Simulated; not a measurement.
SnS (rock salt)

```
SnS
1.0
    0.00000     2.92437     2.92437
    2.92437     0.00000     2.92437
    2.92437     2.92437     0.00000
Sn S
1 1
Direct
  0.50000   0.50000   0.50000
  0.00000   0.00000   0.00000
```

A phonon eigenvector at Γ is frozen into this cell: atom i moves by Q times the vector below, so Q is the largest atomic displacement, in Å. The cell is held. It is one choice among 3 degenerate patterns.

```json
[
 {"atom": "Sn1", "x": "0.000", "y": "0.000", "z": "-0.270"},
 {"atom": "S2", "x": "0.000", "y": "0.000", "z": "1.000"}
]
```

Computed with PBE (plane waves to 420 eV, PAW, scalar-relativistic). k mesh 10×10×10 (Γ-centred), Fermi-Dirac smearing 0.05 eV. E stands for the smeared free energy. With partly filled bands, energies and forces of such displacements shift with the k mesh and the smearing. At this level the filled and empty bands of SnS come within about 0.03 eV of each other along the sampled path. SnS was relaxed with its symmetry unable to fall. The relaxation of SnS began in P3_121 and ended in this group. This is one of several known forms of SnS; the measured ambient cells at hand have space group No. 62. The zero of ΔE is the undisplaced structure. The last digit holds for this mesh only.

```
Q (Å)    ΔE (meV/cell)
-------  -------------
-0.1760       withheld
-0.1467           0.12
-0.1173          -0.83
-0.0880          -0.87
-0.0587          -0.52
-0.0293          -0.15
0.0000            0.00
0.0293           -0.15
0.0587           -0.52
0.0880           -0.87
0.1173           -0.83
0.1467            0.12
0.1760        withheld
```

Question: Fit an even polynomial form (powers 2, 4) to the given rows and predict ΔE at Q = 0.1760.

Answer: Least squares on the 11 given rows: ΔE = (-178.4)·Q² + (8555)·Q⁴, in meV/cell with Q in Å; root-mean-square residual 0.004 meV/cell. At 0.1760 the fit gives 2.68 meV/cell; the calculation gives 2.62 meV/cell, so the extrapolation is off by 0.06 (+2.3 %). The quadratic term alone would give -5.53 meV/cell: it is negative, as the undisplaced cell is unstable along this move.

(For displaced atoms, the force is minus the slope of the energy, and its curvature is a force constant, which sets phonon frequencies.)
